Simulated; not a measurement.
Zr₃HRh:
```yaml
crystal:
  lattice:
    - [4.35035, 0.00000, 0.00000]
    - [0.00000, 4.35035, 0.00000]
    - [0.00000, 0.00000, 4.35035]
  atoms:
    - { symbol: Rh, position: [0.00000, 0.00000, 0.00000] }
    - { symbol: Zr, position: [0.50000, 0.50000, 0.00000] }
    - { symbol: Zr, position: [0.50000, 0.00000, 0.50000] }
    - { symbol: Zr, position: [0.00000, 0.50000, 0.50000] }
    - { symbol: H, position: [0.50000, 0.50000, 0.50000] }
```

Relaxed with r²SCAN. Special points in fractions of this cell's reciprocal vectors: Γ (0.000, 0.000, 0.000); X (0.000, 0.500, 0.000); M (0.500, 0.500, 0.000); R (0.500, 0.500, 0.500).

**Question.** List the band energies nearest the Fermi level at these points for the unnamed program at the r²SCAN with spin–orbit coupling level (PAW).

**Answer.** In eV from the Fermi level; about four levels below and three above (degenerate sets whole), none deeper than 8.9 eV; points with the same levels are listed once.

| k | below | above |
|---|---|---|
| Γ | -0.35 -0.35 -0.35 -0.35 -0.22 -0.22 | 1.37 1.37 1.37 1.37 |
| X | -0.72 -0.72 -0.64 -0.64 | 1.17 1.17 1.21 1.21 |
| M | -0.35 -0.35 -0.33 -0.33 | 1.64 1.64 1.65 1.65 |
| R | -0.90 -0.90 -0.90 -0.90 -0.77 -0.77 | 1.03 1.03 1.03 1.03 |

Space group Pm-3m. The start of the workflow was typed in or built on a structure type; neither database checked (COD, Materials Project) lists it. Its standing as an ambient phase is unchecked. The r²SCAN relaxation kept the symmetry of its start. At this level the phase is mechanically unstable. The run is not spin-polarised. It gives a metal: bands cross the Fermi level away from the points listed, so the table shows no band gap.

Potentials: the earlier of the program's two PAW sets.
